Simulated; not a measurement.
A starting guess for HfIr$_{3}$:

```xyz
4
Lattice="-1.9681 1.9681 4.3839 1.9681 -1.9681 4.3839 1.9681 1.9681 -4.3839" Properties=species:S:1:pos:R:3 pbc="T T T"
Ir     0.0000     0.0000     4.3839
Ir     0.0000     1.9681     2.1920
Ir     1.9681     0.0000     2.1920
Hf     0.0000     0.0000     0.0000
```

**Question.** What pressure does r²SCAN (plane waves, PAW) find here?

**Answer.** -20.8 GPa.

**Question.** Cell and atoms are relaxed under the start's symmetry. What changes?

**Answer.** The volume shrinks by 9.0 % and the energy changes by -197 meV/atom; space group I4/mmm. Structure at the end of this first relaxation, on a 12×12×12 k-mesh:
```xyz
4
Lattice="-1.9781 1.9781 3.9471 1.9781 -1.9781 3.9471 1.9781 1.9781 -3.9471" Properties=species:S:1:pos:R:3 pbc="T T T"
Ir     0.0000     0.0000     3.9471
Ir     0.0000     1.9781     1.9735
Ir     1.9781     0.0000     1.9735
Hf     0.0000     0.0000     0.0000
```

The cell is a constructed one: a structure type filled with these elements; neither database checked (COD, Materials Project) lists it. COD files the formula under space group No. 221, so this cell is another polymorph or a model. Whether it is the stable phase at ambient conditions was not checked. Symmetry was held in the r²SCAN relaxation; whether a distortion lowers the energy is not shown. No spin polarisation was allowed. Spin–orbit coupling is left out wherever it is not named.

Potentials: the earlier of the program's two PAW sets. The files were generated under PBE; for other functionals the program regenerates the frozen cores, and for LDA and PBEsol the local potential too.
